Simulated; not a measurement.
Consider the following.

BaCuSF:
```cif
data_Ba2Cu2F2S2
_chemical_formula_sum 'Ba2 Cu2 S2 F2'
_space_group_name_H-M_alt 'P4/nmm :1'
_space_group_IT_number 129
_space_group_name_Hall 'P 4ab 2ab -1ab'
_cell_length_a 4.09288
_cell_length_b 4.09288
_cell_length_c 9.06911
_cell_angle_alpha 90.000
_cell_angle_beta 90.000
_cell_angle_gamma 90.000
loop_
_space_group_symop_operation_xyz
  'x, y, z'
  '-y+1/2, x+1/2, z'
  '-x, -y, z'
  'y+1/2, -x+1/2, z'
  'x+1/2, -y+1/2, -z'
  '-y, -x, -z'
  '-x+1/2, y+1/2, -z'
  'y, x, -z'
  '-x+1/2, -y+1/2, -z'
  'y, -x, -z'
  'x+1/2, y+1/2, -z'
  '-y, x, -z'
  '-x, y, z'
  'y+1/2, x+1/2, z'
  'x, -y, z'
  '-y+1/2, -x+1/2, z'
loop_
_atom_site_label
_atom_site_type_symbol
_atom_site_symmetry_multiplicity
_atom_site_Wyckoff_symbol
_atom_site_fract_x
_atom_site_fract_y
_atom_site_fract_z
_atom_site_occupancy
Ba1 Ba 2 c 0.50000 0.00000 0.17906 1
Cu1 Cu 2 b 0.50000 0.50000 0.50000 1
S1 S 2 c 0.00000 0.50000 0.35676 1
F1 F 2 a 0.00000 0.00000 0.00000 1
```

This is the r²SCAN-relaxed structure.

Task: All from r²SCAN in a plane-wave PAW code, unless another level is named. Estimate the Born charges (a third of the trace).

Result: Ba +2.95, Cu +0.79, S -2.06, F -1.69 e.

Task: And the electronic dielectric constant ε∞ (DFPT)?

Result: 5.56 (xx = yy), 4.08 (zz).

The first step of the workflow began from a Materials Project structure, measured or hypothetical; the Crystallography Open Database copy checked does not list it. Its standing as an ambient phase is unchecked. The cell was relaxed with r²SCAN under the symmetry of its start; phonons on a q-mesh show no instability. The run is not spin-polarised. No Hubbard U is applied. Spin–orbit coupling is left out wherever it is not named.

Potentials: the earlier of the program's two PAW sets. The files were generated under PBE; for other functionals the program regenerates the frozen cores, and for LDA and PBEsol the local potential too.
